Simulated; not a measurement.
# How far is this AlTlS₃ from the hull?

All numbers below come from DFT PBE, scalar-relativistic, plane waves, PAW. Settings: cutoff 420 eV, Γ-centred meshes spaced at most about 0.3 Å⁻¹ (2π included), Gaussian smearing. No spin polarisation.

Energies over the elements count from the elements' standard structures at the same level, with no fitted energy shifts.

All energies are static (0 K, no zero-point motion). No dispersion correction is applied, so the spacing and binding between layers, chains or molecules are poorly described (AlTlS3 Cm). Spin–orbit coupling, which can matter for Tl, is left out. The reference form of S is held partly by dispersion forces, which this level lacks.

The competitors are the elements and 8 reference phases of this chemical system (from databases or known types, among them Al13Tl3S21, Al7Tl3S12, AlTlS2, Tl2S, Tl2S5, Tl4S3, TlS), relaxed at the same level; some compounds that the Crystallography Open Database lists aren't among them, so the margin is a lower bound.

The candidate was reached from: a relaxed cell, shaken at random and relaxed again.

```xyz
5
Lattice="3.2438 -1.8708 0.0000 3.2438 1.8708 0.0000 -2.2262 0.0000 10.0056" Properties=species:S:1:pos:R:3 pbc="T T T"
Al    3.9041    0.0000    1.8992
Tl   -0.4951    0.0000    7.9948
S     1.7356    0.0000    0.4942
S    -0.4218    0.0000    2.9920
S     3.8314    0.0000    6.6310
```

Question: Is it stable, and against what?

Answer: Not stable. Its formation energy is -0.496 eV/atom. The lowest competing mixture at this composition is this:

```tsv
phase	space group	source	share of atoms	ΔE_f (eV/atom)
S	-	element	0.2000	-0.0011
AlTlS2	C2/c (No. 15)	Materials Project	0.8000	-0.900
```

The lowest database cell of S (-0.0011) lies slightly below the reference, hence the non-zero entry.

The mixture lies at -0.720 eV/atom, and the candidate lies at least 0.22 eV/atom above it. The candidate matches no cell in the subsets of the Crystallography Open Database and the Materials Project at hand. A phase this far over the hull is unlikely to be made.
